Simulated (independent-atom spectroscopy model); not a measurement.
Simulated survey. Each area is atoms × Dirac-Hartree-Slater cross section × dipole angular factor (unpolarised light) × TPP-2M mean free path, with flat transmission and tabulated elemental binding energies, so there are no chemical shifts. The TPP-2M gap parameter is set to 0, which shortens the paths if the solid is an insulator. Listed are full shells bound by more than 14 eV, with kinetic energy above 150 eV and area above 1 % of the strongest (a doublet is listed only if both partners pass the cuts on binding and kinetic energy, and then whole if its stronger partner passes 1 %); Auger lines and the 2s levels of N, O and F are left out, and shallow levels are bands in real solids. Conditions: photon energy 1486.7 eV, 54.7° between source and analyser; density 7.822 g/cm³.

Q: Which composition gives this spectrum?

```tsv
binding energy (eV)	relative intensity
24.1	1.5
30.8	0.73
40.4	17.0
41.9	11.8
103.3	23.8
160.0	29.8
169.4	6.7
308.2	9.8
343.5	4.3
432.4	3.5
573.0	100.0
583.4	68.6
820.8	46.3
870.8	21.0
1006.0	12.7
```

In this model the signal per atom, relative to the largest, is 0.894 for the peak at 160.0, 1.00 for the peak at 573.0.

A. HoTe
B. HoTe₃
C. Ho₂Te₃
D. Ho₂Te

A: B. Assignments: 24.1 Ho 5p3/2, 30.8 Ho 5p1/2, 40.4 Te 4d5/2, 41.9 Te 4d3/2, 103.3 Te 4p, 160.0 Ho 4d, 169.4 Te 4s, 308.2 Ho 4p3/2, 343.5 Ho 4p1/2, 432.4 Ho 4s, 573.0 Te 3d5/2, 583.4 Te 3d3/2, 820.8 Te 3p3/2, 870.8 Te 3p1/2, 1006.0 Te 3s. Intensity over signal per atom gives Ho 29.8/0.894 ≈ 33, Te 100.0/1.00 ≈ 100, in the ratio 1 : 3.
